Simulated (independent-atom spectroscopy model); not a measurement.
Model calculation of the specular X-ray reflectivity by Parratt recursion with Névot-Croce roughness and Henke factors; no beam divergence or background; θ is the grazing angle of incidence, not 2θ. Photon energy 6930.3 eV (λ = 1.7890 Å).

**Question.** A film of Zr lies on Si (density 2.33 g/cm³, roughness 0.6 nm). What thickness, density and surface roughness give this curve?

| θ (°) | log₁₀ R |
| --- | --- |
| 0.09 | -0.02 |
| 0.13 | -0.02 |
| 0.17 | -0.03 |
| 0.21 | -0.04 |
| 0.25 | -0.05 |
| 0.29 | -0.07 |
| 0.33 | -0.10 |
| 0.37 | -0.17 |
| 0.41 | -0.52 |
| 0.45 | -0.83 |
| 0.49 | -1.20 |
| 0.53 | -1.59 |
| 0.57 | -1.36 |
| 0.61 | -1.91 |
| 0.65 | -2.15 |
| 0.69 | -1.81 |
| 0.73 | -2.13 |
| 0.77 | -2.85 |
| 0.81 | -2.31 |
| 0.85 | -2.28 |
| 0.89 | -2.87 |
| 0.93 | -3.06 |
| 0.97 | -2.61 |
| 1.01 | -2.75 |
| 1.05 | -3.48 |
| 1.09 | -3.26 |
| 1.13 | -2.93 |
| 1.17 | -3.16 |
| 1.21 | -3.97 |
| 1.25 | -3.51 |
| 1.29 | -3.25 |
| 1.33 | -3.54 |
| 1.37 | -4.36 |
| 1.41 | -3.78 |
| 1.45 | -3.56 |
| 1.49 | -3.88 |
| 1.53 | -4.70 |
| 1.57 | -4.06 |
| 1.61 | -3.86 |
| 1.65 | -4.19 |

**Answer.** The curve was made with thickness 31.2 nm, density 6.26 g/cm³ and roughness 0.61 nm. In a fit the fringe spacing fixes the thickness, the fringe contrast, and the critical angle where the film's is the higher one, the density, and the decay at high angle the roughness. Three successive clear minima on this grid, from 1.21° to 1.53°, give λ/(2Δsin θ) ≈ 32 nm without a refraction correction.
